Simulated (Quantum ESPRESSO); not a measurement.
Cs2NaScF6, space group I4/mmm (No. 139):

```xyz
10
Lattice="0.0000 4.5414 4.4065 4.5414 0.0000 4.4065 4.5414 4.5414 0.0000" Properties=species:S:1:pos:R:3 pbc="T T T"
Cs     6.8121     6.8121     6.6098
Cs     2.2707     2.2707     2.2033
Na     4.5414     4.5414     4.4065
Sc     0.0000     0.0000     0.0000
F      2.0534     4.5414     4.4065
F      7.0294     4.5414     4.4065
F      4.5414     2.0534     4.4065
F      4.5414     7.0294     4.4065
F      4.5414     4.5414     2.0444
F      4.5414     4.5414     6.7687
```
The cell was made here from a computed Materials Project entry: strained by -2 % along the cube axis and by +1 % across it, atoms relaxed (PBE without dispersion, pw.x of a modified build of Quantum ESPRESSO, symmetry kept). The parent is Cs2NaScF6 in Fm-3m; whether this form has been observed was not checked. Stability against distortions was not tested. The run has no spin polarisation.

```tsv
site	Wyckoff letter	site symmetry
Cs	d	-4m2
Na	b	4/mmm
Sc	a	4/mmm
F1	h	m2m
F2	e	4mm
```

Cores are frozen. Against all-electron runs on small test molecules, this scheme's |Vzz| missed by −11 % on Sc, −6 to +4 % (−29 % in KF) on F. Cs, Na had no test against all-electron runs. Spin–orbit coupling is left out, a limit on Cs.

Q: Where does symmetry force the field gradient to vanish or to be axial, and what does the PAW reconstruction of the field gradient on a scalar-relativistic PBE ground state (Quantum ESPRESSO, JTH datasets) give?

A: 
```tsv
site	by symmetry	Vzz (a.u.)	η_Q
Cs	axial, η = 0 (an axis of order 3 or more)	0.024	0.00
Na	axial, η = 0 (an axis of order 3 or more)	-0.059	0.00
Sc	axial, η = 0 (an axis of order 3 or more)	-0.032	0.00
F1	η is free	0.333	0.07
F2	axial, η = 0 (an axis of order 3 or more)	0.322	0.00
```
